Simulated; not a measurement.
How well does volume per atom foretell B₀?

Computed values for 6 crystals follow; one value of B₀ is withheld.

Levels of theory: B₀: r²SCAN, Birch–Murnaghan fit of energy against volume; volume per atom: r²SCAN, relaxed cell.

Started from generated or typed cells, with no claim that the phase is known: 4H-ZnO. Runs started from generated or typed cells of the structure named: ZnSnP2; Si. Whether these are the forms stable at ambient conditions was not checked: Cr2B (I4/mcm, tI12); LaI (NiAs type); Rb2TiCl6 (Fm-3m, cF36). Run without spin polarisation: Cr2B (I4/mcm, tI12). Spin–orbit coupling is left out unless named.

| crystal | V (Å³/atom) | B₀ (GPa) |
|---|---|---|
| ZnSnP2 (chalcopyrite) | 22.60 | ? |
| Cr2B (I4/mcm, tI12) | 9.23 | 312 |
| LaI (NiAs type) | 33.51 | 43.9 |
| Si (diamond type) | 20.17 | 96.8 |
| Rb2TiCl6 (Fm-3m, cF36) | 27.84 | 14.7 |
| 4H-ZnO | 11.80 | 150 |

Problem. Fit ln(B₀) = c + k × ln(volume per atom) by least squares to the 5 complete rows, with the units of the table, and predict the withheld value.

Solution. Logarithms (x, y): Cr2B (I4/mcm, tI12) (2.222, 5.743); LaI (NiAs type) (3.512, 3.782); Si (3.004, 4.573); Rb2TiCl6 (Fm-3m, cF36) (3.326, 2.688); 4H-ZnO (2.468, 5.011). Means: x̄ = 2.906, ȳ = 4.359. Sums of products about the means: Sxx = 1.213, Sxy = −2.263. Slope k = −2.263/1.213 = −1.87; intercept c = 4.359 − (−1.87) × 2.906 = 9.793; r² = 0.77. For ZnSnP2, x = 3.118, so y = 9.793 + (−1.87) × 3.118 = 3.962 and B₀ = e^(3.962) = 52.6 GPa.

Against the calculation: The calculation gives 73.5 GPa, a factor of 1.40 above the estimate. The fitted rows scatter by a factor of 1.93 (standard error of the fit), so this miss is within the scatter, in the logarithm; the row farthest from the line is Rb2TiCl6 (Fm-3m, cF36). The usual reason for the trend: a modulus is an energy per volume, so compact lattices are stiff. The line is a summary of these rows, no law.

Where several phases of a formula are at hand, those over 0.1 eV/atom above the lowest were not drawn (by r²SCAN where it compared them, else by the largest value; a layered or molecular lowest phase counts only with a dispersion term); other phases could lie lower still. The rows are a sample with a lean to familiar crystals, kept because the fitted rows follow a line with r² over 0.75 in the expected sense, which many samples do not; the withheld row is never an end of the range. Limits of the draw: no layered crystals, B₀′ of 2 to 8; no unfamiliar magnets, and cubic perovskites only if shown or known to be stable. As a rule kept out of such tables: 4f compounds, open-shell compounds run without a Hubbard term, cells found unstable in the tests at hand, cells close to a higher symmetry, and runs set to a pressure or over 12 % in volume from the crystal's fullest run.
